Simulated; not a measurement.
The relaxed structure here is a generated cell of SnTe: the first start was made by a random draw of sites in a space group, and the end was not matched to a known phase here, so it may be hypothetical. Known forms of SnTe include space group No. 225.

The end point of a relaxation of SnTe. Space group P4/mmm (No. 123). Calculation: r2SCAN (plane waves to 500 eV, PAW, scalar-relativistic).

```cif
data_Sn2Te2
_chemical_formula_sum 'Sn2 Te2'
_space_group_name_H-M_alt 'P 1'
_space_group_IT_number 1
_cell_length_a 4.29575
_cell_length_b 4.29575
_cell_length_c 8.85603
_cell_angle_alpha 90.000
_cell_angle_beta 90.000
_cell_angle_gamma 90.000
loop_
_space_group_symop_operation_xyz
  'x, y, z'
loop_
_atom_site_label
_atom_site_type_symbol
_atom_site_fract_x
_atom_site_fract_y
_atom_site_fract_z
_atom_site_occupancy
Sn1 Sn 0.50000 0.50000 0.15577 1
Sn2 Sn 0.50000 0.50000 0.84423 1
Te1 Te 0.00000 0.00000 0.50000 1
Te2 Te 0.50000 0.50000 0.50000 1
```

For SnTe, the volume per atom is 40.86 Å³. The band gap comes out as zero (metallic). The density of states at the Fermi level comes out as about 0.80 states/eV/atom (0.05 eV Fermi–Dirac broadening, 11×11×6 k-mesh) and the shortest distances is Sn–Sn 2.76 Å; Te–Te 3.04 Å; Sn–Te 3.05 Å. The k-mesh is 11×11×6.

Band energies at high-symmetry points (eV from the Fermi level; labels of this space group; no spin-orbit coupling), from −5 eV up to 2.5 eV:

```tsv
point	energies
Γ	-4.54 -4.54 -2.81 -1.18 -0.37 0.97 0.97 2.47 2.47
X	-2.70 -2.43 -2.31 -1.95 -1.63 -1.52 -1.34 -0.56 0.81 1.51
M	-1.76 -1.40 -1.40 -1.20 -0.27 -0.03 -0.03
Z	-4.53 -4.53 -0.84 0.78 0.78 2.15 2.48 2.48
R	-4.31 -3.08 -2.42 -1.95 -1.69 -1.38 -1.08 0.04 1.26
A	-4.95 -3.97 -1.77 -1.66 -1.66 0.60 0.60
```

No spin polarisation in the result.

The run could not lose the symmetry of its start, so the end can be a saddle point.
